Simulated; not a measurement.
Input:

Input:
```yaml
crystal:
  lattice:
    - [1.6780139615, 0.9688018124, 8.70471692]
    - [-1.6780139615, 0.9688018124, 8.70471692]
    - [0.0, -1.9376036247, 8.70471692]
  atoms:
    - { symbol: Zn, position: [0.2188118436, 0.2188118436, 0.2188118436] }
    - { symbol: In, position: [0.0030796268, 0.0030796268, 0.0030796268] }
    - { symbol: Ga, position: [0.7870453939, 0.7870453939, 0.7870453939] }
    - { symbol: O, position: [0.2952878349, 0.2952878349, 0.2952878349] }
    - { symbol: O, position: [0.7112273963, 0.7112273963, 0.7112273963] }
    - { symbol: O, position: [0.1210278544, 0.1210278544, 0.1210278544] }
    - { symbol: O, position: [0.8635210502, 0.8635210502, 0.8635210502] }
kpoints:
  mp_grid: { grid: [10, 10, 10] }
  band_path:
    path:
      - [[0.0, 0.0, 0.0], [0.5, 0.5, 0.5], [0.825075439, 0.174924561, 0.5]]  # Γ-T-H_2
      - [[0.5, -0.174924561, 0.174924561], [0.5, 0.0, 0.0], [0.0, 0.0, 0.0], [0.3374622805, -0.3374622805, 0.0]]  # H_0-L-Γ-S_0
      - [[0.6625377195, 0.0, 0.3374622805], [0.5, 0.0, 0.5], [0.0, 0.0, 0.0]]  # S_2-F-Γ
      - [VBM, CBM]
    npoints: 16
basis: { xc_grid: 2 }
hamiltonian:
  xc: pbe
  pseudopotentials: { paw: { folder: ./paw }, kind: paw }
scf:
  n_extra_bands: 14
  convergence: { dr2_threshold: 0.0000000001 }
  occupations: { method: fixed }
checkpoint: { write: static.run }
output:
  forces: true
  stress: true
  eigenvalues: true
  cutoff_correction: 700 eV
  dos:
    e_range: [-15.0, 12.0]
    de: 0.05
    nscf_kmesh: { grid: [14, 14, 14] }
    projected: { site_lists: { cell: [Ga, In, O, Zn] } }
```

Output (shortened):

```
basis.fft_grid_basis auto: the FFT boxes are laid along the combinations [[1, 0, -1], [0, 1, -1], [0, 0, 1]] of the cell's own vectors, 3.356, 3.356 and 8.918 …
Pseudopotential: Zn, paw, valence charge 12
Pseudopotential: In, paw, valence charge 13
Pseudopotential: Ga, paw, valence charge 13
Pseudopotential: O, paw, valence charge 6
Functional definition: PBE
Crystal: 7 atoms, lattice volume = 84.906 Å³
Basis set: ecut = 420 eV, 1667 PW (Γ), FFT grids on a1−a3, a2−a3, a3, exchange–correlation on 48×48×120 points (8 copies of the dense FFT grid, shifted against one another)
Bands: 45, of which v1, the nominal top of the filled ones, is band 31 counted from 1 (30 counted from 0)
Symmetry: 6 space group operations
Space group: R3m (ITA 160), of the structure as read, at distance tolerance 4.4e-5 Å
k-points: 116 of 1000 (time reversal used)
SCF iter   1: F=—  HF=-14972.659662 eV  |F-HF|=—  |Δ(HF+E_count)|=         —  Δρ=9.67e-2  dr2=4.81e0  ethr=3.10e-3  ⟨swp⟩=5.0  Hψ=17386  notcnv=0  defer=1353
preconditioner: auto → Resta (q_TF=auto, 2.589 Å⁻¹)
SCF iter   2: F=—  HF=-14971.445485 eV  |F-HF|=—  |Δ(HF+E_count)|=    1.21e0  Δρ=3.72e-2  dr2=7.79e-1  ethr=3.10e-3  ⟨swp⟩=2.0  Hψ=9665  notcnv=0  defer=1239
SCF iter   3: F=—  HF=-14971.216108 eV  |F-HF|=—  |Δ(HF+E_count)|=   2.29e-1  Δρ=1.82e-2  dr2=2.10e-1  ethr=1.26e-3  ⟨swp⟩=2.0  Hψ=8291  notcnv=0  defer=1392
SCF iter   4: F=—  HF=-14971.165286 eV  |F-HF|=—  |Δ(HF+E_count)|=   5.08e-2  Δρ=6.41e-3  dr2=2.54e-2  ethr=3.39e-4  ⟨swp⟩=2.0  Hψ=7090  notcnv=0  defer=1392
SCF iter   5: F=—  HF=-14971.176635 eV  |F-HF|=—  |Δ(HF+E_count)|=   1.13e-2  Δρ=3.94e-3  dr2=8.21e-3  ethr=4.10e-5  ⟨swp⟩=2.0  Hψ=9485  notcnv=0  defer=1392
SCF iter   6: F=—  HF=-14971.176679 eV  |F-HF|=—  |Δ(HF+E_count)|=   4.40e-5  Δρ=1.15e-3  dr2=9.66e-4  ethr=1.32e-5  ⟨swp⟩=2.0  Hψ=7776  notcnv=0  defer=1392
SCF iter   7: F=—  HF=-14971.176891 eV  |F-HF|=—  |Δ(HF+E_count)|=   2.12e-4  Δρ=5.73e-4  dr2=2.30e-4  ethr=1.56e-6  ⟨swp⟩=2.1  Hψ=7195  notcnv=0  defer=1392
SCF iter   8: F=—  HF=-14971.177047 eV  |F-HF|=—  |Δ(HF+E_count)|=   1.56e-4  Δρ=2.86e-4  dr2=5.62e-5  ethr=3.71e-7  ⟨swp⟩=2.0  Hψ=8075  notcnv=0  defer=1392
SCF iter  16: F=-14971.177024 eV  HF=-14971.177024 eV  |F-HF|=1.82e-11  |Δ(HF+E_count)|=  2.00e-11  Δρ=1.38e-7  dr2=1.47e-11  ethr=1.00e-12  ⟨swp⟩=11.2  Hψ=29714  notcnv=0
SCF 1 converged in 16 iterations: F = -14971.177024 eV  dr2 = 1.47e-11
NSCF: frozen V_eff on 32 k-points
NSCF: frozen V_eff on 32 k-points
NSCF: frozen V_eff on 16 k-points
NSCF: frozen V_eff on 3 k-points
NSCF: frozen V_eff on 3 k-points
NSCF: frozen V_eff on 3 k-points
NSCF: frozen V_eff on 3 k-points
NSCF: frozen V_eff on 3 k-points
NSCF: frozen V_eff on 132 k-points
NSCF: frozen V_eff on 288 k-points
SCF converged after 16 iterations
Free energy (F): -14971.177024 eV
Harris-Foulkes:  -14971.177024 eV  (|F-HF|=1.82e-11)
Internal energy: -14971.177024 eV  (E = F + TS)
E sigma→0 (E₀):  -14971.177024 eV
Estimated correction to a cutoff of 700 eV: -0.025291 eV
Fermi energy:    7.850799 eV
--- Per-component energies (eV) ---
  E_band       = -7.621260
  E_kinetic    = 1150.983742
  E_local      = -5546.490494  (includes V_loc(G=0)·N_el)
  E_nonlocal   = 1278.092526
  E_hartree    = 2485.283009
  E_xc         = -566.028760
  E_vxc        = -556.099304  (∫ρ·V_xc dr)
  E_paw        = -8766.426753  (= ΣΔE_a)
  E_vpaw       = -1304.676480  (= ΣTr[D̂ρ^β])
  E_aug_tail   = 0.002679  (compensation charges beyond the density's cutoff)
  E_ewald      = -5006.592973
  E_smearing   =  0.000000  (= −TS)
  E_closure    =  0.000000  (closes the sum)
  Σ components = -14971.177024   (vs F -14971.177024, Δ=0.00e0)
  [band-id]    e_kinetic+e_local+e_nonlocal+2·e_hartree+e_vxc+e_vpaw+e_augmentation_tail = -7.621312   (vs E_band -7.621260, Δ=-5.23e-5)
--- Forces (eV/Å), atoms counted from 1 ---
  atom   1  Zn     0.00000000     0.00000000    -0.00068799
  atom   2  In     0.00000000     0.00000000     0.00305234
  atom   3  Ga     0.00000000     0.00000000     0.00275214
  atom   4  O      0.00000000     0.00000000    -0.00159803
  atom   5  O      0.00000000     0.00000000    -0.00226532
  atom   6  O      0.00000000     0.00000000     0.00058509
  atom   7  O      0.00000000     0.00000000    -0.00184098
  max |Σ_I F_I| component: 2.76e-6 eV/Å
--- Stress (GPa, compression-positive) ---
       -0.000780       0.000000       0.000000
        0.000000      -0.000780       0.000000
        0.000000       0.000000      -0.010615
  P = ⅓ Tr σ = -0.0041 GPa (-0.041 kbar)
--- Band table (eV; the first three rows and the last of 116) ---
  k-point 0: bands = ["-10.6056", "-9.7127", "-9.1521", "-8.7275", "-5.5474", "-5.5474", "-5.1627", "-5.1627", "-4.8601", "-4.8163", "-4.8163", "-4.5641", "-4.4922", "-4.4922", "2.8720", "2.9253", "2.9253", "2.9938", "3.8954", "3.8954", "4.3691", "5.4552", …
  k-point 1: bands = ["-10.5459", "-9.6612", "-9.1284", "-8.7717", "-5.5302", "-5.5273", "-5.1718", "-5.1638", "-4.8962", "-4.7867", "-4.7229", "-4.5549", "-4.4953", "-4.4590", "2.7963", "2.9070", "2.9607", "3.0659", "3.7832", "3.8912", "4.1735", "5.3119", …
  k-point 2: bands = ["-10.3848", "-9.5279", "-9.0745", "-8.8688", "-5.4736", "-5.4721", "-5.1949", "-5.1668", "-4.8917", "-4.7185", "-4.6518", "-4.5544", "-4.4920", "-4.2809", "2.4776", "2.8767", "3.0540", "3.1952", "3.4985", "3.8845", "3.9352", "4.8725", …
  k-point 115: bands = ["-10.5859", "-9.7807", "-9.1143", "-8.7082", "-5.5474", "-5.5474", "-5.1627", "-5.1627", "-4.9059", "-4.8163", "-4.8163", "-4.5283", "-4.4922", "-4.4922", "2.6085", "2.9254", "2.9254", "3.3589", "3.8973", "3.8973", "4.2585", "5.4384", …
```

Cost: around 3 core-minutes (rough) on shared cores.

The cell was relaxed with PBE under the symmetry of its start. Scalar-relativistic: spin–orbit coupling is off unless named, which matters more the heavier the elements.

Potentials: the earlier of the program's two PAW sets.

The program is a plane-wave DFT code.
